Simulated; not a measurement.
NbAs (NbAs type, space group I4_1md)

```xyz
4
Lattice="-1.7368 1.7368 5.8744 1.7368 -1.7368 5.8744 1.7368 1.7368 -5.8744" Properties=species:S:1:pos:R:3 pbc="T T T"
Nb     0.0000     0.0000    11.7357
Nb     0.0000     1.7368     2.9241
As     0.0000     0.0000     4.9005
As     1.7368     0.0000     1.9633
```

The slice is a (001) plane (indices of the conventional cell) through the point (0.417, 0.417, 0.000) (fractional), spanned by u = [101] and v = [011] in vectors of this cell: u (3.47 Å) and v (3.47 Å, at 90° to u). It covers one period; positions are fractions (u, v).

All values below come from PBE (plane waves to 420 eV, PAW, scalar-relativistic). k mesh 19×19×19. Inside the PAW spheres the values are not all-electron values, and peaks at nuclei hang on which shells count as valence. At this level the bands of NbAs touch or barely overlap. NbAs is run without spin polarisation. NbAs was relaxed with its symmetry unable to fall. Relaxed NbAs has the space group of a phase filed in the COD or a table of measured cells, and wasn't matched to it further.

Task: Sketch the electron localisation function (ELF) on this plane as a map.

Result: 
```
|xxxx478998753222357899874xxx|
|xxxx589998753212357899985xxx|
|xxx57899987532123578999875xx|
|x457899998642111246899998754|
|7788999997532111235799999887|
|8899999986421000124689999998|
|9999999864210000012468999999|
|9999998643110000011346899999|
|9998876431100000001134678899|
|8777654211011111110112456777|
|6555432100112222211001234555|
|3332210000123343321000012233|
|2221100000123444321000001122|
|1111000000134554431000000111|
|2221100000123444321000001122|
|3332210000123343321000012233|
|6555432100112222211001234555|
|8777654211011111110112456777|
|9998876431100000001134678899|
|9999998643110000011346899999|
|9999999864210000012468999999|
|8899999986421000124689999998|
|7788999997532111235799999887|
|x457899998642111246899998754|
|xxx57899987532123578999875xx|
|xxxx589998753212357899985xxx|
|xxxx478998753222357899874xxx|
|xxxxx7899875322235789987xxxx|
```
Scale: ten equal steps from 0.12 (start of '0') to 0.66 (end of '9'), in the order '0123456789'. Values: electron localisation function (ELF). The map has 28 points along u (one character each, u = 0 at the left) and 28 along v (v = 0 in the bottom row). Points within 0.5 Å of a nucleus are blanked (x), as the pseudised field means little there.
